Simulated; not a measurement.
Input:

Input:
```yaml
crystal:
  lattice:
    - [-2.050194587, 2.050194587, 4.8421500542]
    - [2.050194587, -2.050194587, 4.8421500542]
    - [2.050194587, 2.050194587, -4.8421500542]
  atoms:
    - { symbol: La, position: [0.0, 0.0, 0.0] }
    - { symbol: Si, position: [0.6350072244, 0.6350072244, 0.0] }
    - { symbol: Si, position: [0.3649927756, 0.3649927756, 0.0] }
    - { symbol: Ni, position: [0.25, 0.75, 0.5] }
    - { symbol: Ni, position: [0.75, 0.25, 0.5] }
kpoints:
  mp_grid: { grid: [14, 14, 14] }
  band_path:
    path:
      - [[0.0, 0.0, 0.0], [0.0, 0.0, 0.5], [0.25, 0.25, 0.25], [0.0, 0.5, 0.0], [0.0, 0.0, 0.0], [0.5, 0.5, -0.5], [0.2948181253, 0.7051818747, -0.2948181253]]  # Γ-X-P-N-Γ-M-S
      - [[-0.2948181253, 0.2948181253, 0.2948181253], [0.0, 0.0, 0.0]]  # S_0-Γ
      - [[0.0, 0.0, 0.5], [-0.0896362506, 0.0896362506, 0.5]]  # X-R
      - [[0.5, 0.5, -0.0896362506], [0.5, 0.5, -0.5]]  # G-M
    npoints: 12
hamiltonian:
  xc: r2scan
  pseudopotentials: { paw: { folder: ./paw }, kind: paw }
scf:
  n_extra_bands: 10
  convergence: { dr2_threshold: 0.0000000001 }
  occupations: { method: gaussian, width: 0.05 }
checkpoint: { write: metal.run }
output:
  forces: true
  stress: true
  eigenvalues: true
  cutoff_correction: 700 eV
  dos:
    e_range: [-15.0, 12.0]
    de: 0.05
    nscf_kmesh: { grid: [21, 21, 21] }
    projected: { site_lists: { cell: [La, Ni, Si] } }
```

Output (shortened):

```
La: projections on atomic orbitals take those of the free atom [Kr 4d10] 4f0 5s2 5p6 5d1 6s2, of charge +0.00 (hamiltonian.pseudopotentials.projection_atoms) …
Pseudopotential: La, paw, valence charge 11
Pseudopotential: Si, paw, valence charge 4
Pseudopotential: Ni, paw, valence charge 18
Functional definition: r2SCAN
Crystal: 5 atoms, lattice volume = 81.412 Å³
Basis set: ecut = 500 eV, 2081 PW (Γ), exchange–correlation on 180×180×180 points (64 copies of the dense FFT grid, shifted against one another)
Bands: 38, of which v1, the nominal top of the filled ones, is band 28 counted from 1 (27 counted from 0)
Symmetry: 16 space group operations
Space group: I4/mmm (ITA 139), of the structure as read, at distance tolerance 4.3e-5 Å
k-points: 244 of 2744
iter 1 solved again at ethr=1.84e-3 eV; its pass at ethr=3.10e-3 eV (dr2=1.01e0 eV) is discarded
SCF iter   1: F=—  HF=-19237.278140 eV  |F-HF|=—  |Δ(HF+E_count)|=         —  Δρ=4.05e-2  dr2=1.04e0  dr2_τ=1.04e-1  ethr=1.84e-3  ⟨swp⟩=1.2  Hψ=49658  notcnv=0
preconditioner: auto → Kerker (q_TF=auto, 2.556 Å⁻¹)
SCF iter   2: F=—  HF=-19237.608644 eV  |F-HF|=—  |Δ(HF+E_count)|=   3.31e-1  Δρ=5.73e-2  dr2=2.03e0  dr2_τ=4.00e-3  ethr=1.84e-3  ⟨swp⟩=2.9  Hψ=16829  notcnv=0  defer=36
SCF iter   3: F=—  HF=-19237.448844 eV  |F-HF|=—  |Δ(HF+E_count)|=   1.60e-1  Δρ=1.63e-2  dr2=1.95e-1  dr2_τ=1.77e-3  ethr=1.84e-3  ⟨swp⟩=2.1  Hψ=15080  notcnv=0  defer=717
SCF iter   4: F=—  HF=-19237.465708 eV  |F-HF|=—  |Δ(HF+E_count)|=   1.69e-2  Δρ=1.01e-2  dr2=8.49e-2  dr2_τ=5.86e-4  ethr=3.54e-4  ⟨swp⟩=2.2  Hψ=13939  notcnv=0  defer=769
SCF iter   5: F=—  HF=-19237.463369 eV  |F-HF|=—  |Δ(HF+E_count)|=   2.34e-3  Δρ=3.56e-3  dr2=6.33e-3  dr2_τ=4.63e-5  ethr=1.54e-4  ⟨swp⟩=2.1  Hψ=14130  notcnv=0  defer=769
SCF iter   6: F=—  HF=-19237.466040 eV  |F-HF|=—  |Δ(HF+E_count)|=   2.67e-3  Δρ=3.54e-3  dr2=6.85e-3  dr2_τ=4.79e-5  ethr=1.15e-5  ⟨swp⟩=2.3  Hψ=14655  notcnv=0  defer=769
SCF iter   7: F=—  HF=-19237.465931 eV  |F-HF|=—  |Δ(HF+E_count)|=   1.09e-4  Δρ=5.69e-4  dr2=2.38e-4  dr2_τ=8.43e-7  ethr=1.15e-5  ⟨swp⟩=2.0  Hψ=11859  notcnv=0  defer=769
SCF iter   8: F=—  HF=-19237.465939 eV  |F-HF|=—  |Δ(HF+E_count)|=   8.30e-6  Δρ=2.12e-4  dr2=2.85e-5  dr2_τ=1.74e-7  ethr=4.32e-7  ⟨swp⟩=1.8  Hψ=9838  notcnv=0  defer=769
SCF iter  13: F=-19237.465969 eV  HF=-19237.465969 eV  |F-HF|=4.00e-11  |Δ(HF+E_count)|=  5.82e-11  Δρ=2.74e-7  dr2=6.13e-11  dr2_τ=2.44e-13  ethr=1.00e-12  ⟨swp⟩=4.0  Hψ=28705  notcnv=0
SCF 1 converged in 13 iterations: F = -19237.465969 eV  dr2 = 6.13e-11
NSCF: frozen V_eff on 112 k-points
NSCF: frozen V_eff on 726 k-points
SCF converged after 13 iterations
Free energy (F): -19237.465969 eV
Harris-Foulkes:  -19237.465969 eV  (|F-HF|=4.00e-11)
Internal energy: -19237.461931 eV  (E = F + TS)
E sigma→0 (E₀):  -19237.463950 eV
Entropy (-TS):   -0.004038 eV (-0.808 meV/atom)
Estimated correction to a cutoff of 700 eV: -0.006902 eV
Fermi energy:    13.148585 eV
--- Per-component energies (eV) ---
  E_band       = -754.824822
  E_kinetic    = 954.788843
  E_local      = -8793.015905  (includes V_loc(G=0)·N_el)
  E_nonlocal   = -100.033706
  E_hartree    = 4537.305297
  E_xc         = -461.502483
  E_vxc        = -585.668142  (∫ρ·V_xc dr)
  E_paw        = -9816.059957  (= ΣΔE_a)
  E_vpaw       = -1339.664663  (= ΣTr[D̂ρ^β])
  E_aug_tail   = 0.001008  (compensation charges beyond the density's cutoff)
  E_vtau       = 34.158096  (kinetic-family band-sum trace: ∫τ·v_τ [+ j·A + Jᵃ·Aᵃ] dr)
  E_ewald      = -5558.260251
  E_core_change = -0.684778  (= ΣΔE_core)
  E_smearing   = -0.004038  (= −TS)
  E_closure    =  0.000000  (closes the sum)
  Σ components = -19237.465969   (vs F -19237.465969, Δ=0.00e0)
  [band-id]    e_kinetic+e_local+e_nonlocal+2·e_hartree+e_vxc+e_vpaw+e_augmentation_tail+e_vtau = -754.823875   (vs E_band -754.824822, Δ=9.47e-4)
--- Forces (eV/Å), atoms counted from 1 ---
  atom   1  La     0.00000000     0.00000000     0.00000000
  atom   2  Si     0.00000000     0.00000000    -0.00015178
  atom   3  Si     0.00000000     0.00000000     0.00015178
  atom   4  Ni     0.00000000     0.00000000     0.00000000
  atom   5  Ni     0.00000000     0.00000000     0.00000000
  max |Σ_I F_I| component: 4.86e-17 eV/Å
--- Stress (GPa, compression-positive) ---
        0.000483       0.000000       0.000000
        0.000000       0.000483       0.000000
        0.000000       0.000000       0.003355
  P = ⅓ Tr σ = 0.0014 GPa (0.014 kbar)
--- Band table (eV; the first three rows and the last of 244) ---
  k-point 0: bands = ["-93.6838", "-93.6811", "-52.5940", "-52.5926", "-52.5926", "-52.5901", "-52.5723", "-52.5723", "-19.8529", "-3.3274", "-3.1044", "-3.1044", "2.3002", "6.4276", "7.7084", "10.0208", "10.0208", "10.2134", "10.6322", "10.6322", "11.2734", …
  k-point 1: bands = ["-93.6837", "-93.6812", "-52.5939", "-52.5927", "-52.5915", "-52.5901", "-52.5734", "-52.5722", "-19.8499", "-3.3216", "-3.1422", "-3.1238", "2.4230", "6.3816", "7.7994", "9.8495", "10.0482", "10.2972", "10.3613", "10.5646", "11.3125", …
  k-point 2: bands = ["-93.6835", "-93.6814", "-52.5936", "-52.5930", "-52.5904", "-52.5884", "-52.5765", "-52.5720", "-19.8415", "-3.3057", "-3.2358", "-3.1776", "2.7573", "6.2732", "8.0115", "9.5287", "9.7350", "10.1289", "10.4066", "10.4932", "11.2956", …
  k-point 243: bands = ["-93.6838", "-93.6811", "-52.5940", "-52.5926", "-52.5926", "-52.5900", "-52.5723", "-52.5723", "-19.8496", "-3.5131", "-3.1079", "-3.1079", "3.9710", "4.0149", "8.9169", "9.8139", "9.8139", "10.2496", "10.5412", "10.5464", "10.5464", …
```

Cost: very roughly 4 core-minutes on shared cores.

The first step of the workflow began from a Materials Project structure, measured or hypothetical; the Crystallography Open Database files this formula in space group No. 139, but the cells were not matched. Its standing as an ambient phase is unchecked. The cell was relaxed with r²SCAN under the symmetry of its start; whether a distortion lowers the energy is not shown. The run is not spin-polarised. Scalar-relativistic: spin–orbit coupling is off unless named, which matters more the heavier the elements.

Potentials: the earlier of the program's two PAW sets. The files were generated under PBE; for other functionals the program regenerates the frozen cores, and for LDA and PBEsol the local potential too.

The program is a plane-wave DFT code.
